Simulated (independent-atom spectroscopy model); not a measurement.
**V₃Cr₃B₈: ion backscattering**

Material: V₃Cr₃B₈, density 5.77 g/cm³ (from a DFT-relaxed cell). Simulated ion backscattering from a thin film (Rutherford cross sections with L'Ecuyer screening, mean atomic weights, no energy loss or resonances); ideal resolution, and atoms about as light as the ion give no peak.

Conditions: 2 MeV ⁴He ions, scattering angle 150°.

| energy (keV) | assignment | relative intensity | kinematic factor | cross section (b/sr) |
| --- | --- | --- | --- | --- |
| 467 | B | 9.1 | 0.2334 | 0.0287 |
| 1491 | V | 91.8 | 0.7454 | 0.776 |
| 1500 | Cr | 100.0 | 0.7498 | 0.846 |
